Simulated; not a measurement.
CuI in space group P4/nmm (No. 129; Cu on 2a, I on 2c) at seven volumes, r²SCAN+D4 in a plane-wave PAW code, shape and atoms relaxed at each. One row is withheld.

| V (Å³/atom) | P (GPa) | gap on the k-mesh (eV) |
|---|---|---|
| 24.140 | 2.58 | 2.09 |
| 24.936 | 1.48 | 2.08 |
| 25.732 | 0.64 | 2.08 |
| 26.528 | 0.00 | 2.08 |
| 27.324 | ? | ? |
| 28.119 | -0.74 | 2.09 |
| 28.915 | -0.91 | 2.10 |

Task: Fit the shown pressures and predict the withheld one.

Result: P = (3/2)B₀(x^(7/2) − x^(5/2))[1 + (3/4)(B′ − 4)(x − 1)] with x = (V₀/V)^(2/3). Least squares on the six rows gives V₀ = 26.548 Å³/atom, B₀ = 17.2 GPa, B′ = 10.22. At V = 27.324, x = 0.9810 and P = -0.43 GPa. The run itself gave -0.45 GPa.

Task: Do the same for the gap.

Result: A parabola in y = ln(V/V₀) gives E_g = 2.08 + (0.1)y + (2)y² eV; at y = 0.0288 that is 2.08 eV. The run gave 2.08 eV.

The first step of the workflow began from a Materials Project structure, measured or hypothetical; the Crystallography Open Database copy checked does not list it. It is not the phase usual at ambient conditions (space group No. 216). Symmetry was held in the r²SCAN+D4 relaxation; its stability against distortions is not shown here. No spin polarisation was allowed. Spin–orbit coupling is left out wherever it is not named.

Potentials: the later of the program's two PAW sets.
